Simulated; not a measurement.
Ca4Bi2O:
Space group I4/mmm (No. 139); a = b = 4.737 Å, c = 16.560 Å, α = β = γ = 90.00°

| atom | site | symmetry | x | y | z |
|---|---|---|---|---|---|
| Ca | 4e | 4mm | 0.0000 | 0.0000 | 0.3366 |
| Ca | 4c | mmm. | 0.0000 | 0.5000 | 0.0000 |
| Bi | 4e | 4mm | 0.0000 | 0.0000 | 0.1405 |
| O | 2b | 4/mmm | 0.0000 | 0.0000 | 0.5000 |
(The calculation used a cell of 7 atoms; values per cell refer to that cell.)

Relaxed at zero pressure with HSE06 in a plane-wave PAW code.

### Question
The volume is raised by 6 % and shape and atoms relax at that volume. What pressure results, and how do the axes share the change?

### Answer
-2.5 GPa; a 1.8 %, b 1.8 %, c 2.2 %; the energy rises by 13 meV/atom.

### Question
The gap sampled on the k-mesh is 1.45 eV before. And after?

### Answer
1.54 eV.

### Question
Give the new structure.

### Answer

Space group I4/mmm (No. 139); a = b = 4.823 Å, c = 16.931 Å, α = β = γ = 90.00°

```json
[
 {"atom": "Ca", "site": "4e", "symmetry": "4mm", "x": "0.0000", "y": "0.0000", "z": "0.3373"},
 {"atom": "Ca", "site": "4c", "symmetry": "mmm.", "x": "0.0000", "y": "0.5000", "z": "0.0000"},
 {"atom": "Bi", "site": "4e", "symmetry": "4mm", "x": "0.0000", "y": "0.0000", "z": "0.1395"},
 {"atom": "O", "site": "2b", "symmetry": "4/mmm", "x": "0.0000", "y": "0.0000", "z": "0.5000"}
]
```

The phase is kept; no other phase was compared at this pressure.

The first step of the workflow began from a Materials Project structure, measured or hypothetical; the Crystallography Open Database copy checked does not list it. Its standing as an ambient phase is unchecked. The HSE06 relaxation kept the symmetry of its start; its stability against distortions is not shown here. Spin–orbit coupling is left out wherever it is not named.

Potentials: the later of the program's two PAW sets.
